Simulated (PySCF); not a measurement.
## CH3Si (SMILES C=[SiH], multiplicity 2): values from several kinds of calculation

```
quantity                         value                     level  conditions
--------------------------  ----------  ------------------------  ----------
dipole moment                   0.69 D   B3LYP/def2-TZVPD, PySCF         [1]
dipole moment                   0.90 D  M06-2X/def2-TZVPD, PySCF         [2]
dipole moment                   0.53 D     PBE/def2-TZVPD, PySCF         [2]
dipole moment                   0.54 D  r2SCAN/def2-TZVPD, PySCF         [2]
dipole moment                   0.54 D  r2SCAN/def2-TZVPD, PySCF         [1]
mean static polarisability  49.0 bohr³   B3LYP/def2-TZVPD, PySCF         [1]
mean static polarisability  48.0 bohr³  M06-2X/def2-TZVPD, PySCF         [2]
mean static polarisability  49.4 bohr³     PBE/def2-TZVPD, PySCF         [2]
mean static polarisability  48.6 bohr³  r2SCAN/def2-TZVPD, PySCF         [2]
mean static polarisability  48.6 bohr³  r2SCAN/def2-TZVPD, PySCF         [1]
```

[1] gas phase, geometry B3LYP-D3(BJ)/def2-TZVP. [2] gas phase, geometry PBE0-D3(BJ)/def2-TZVP.

Each value carries the errors of the level beside it; levels differ from row to row.
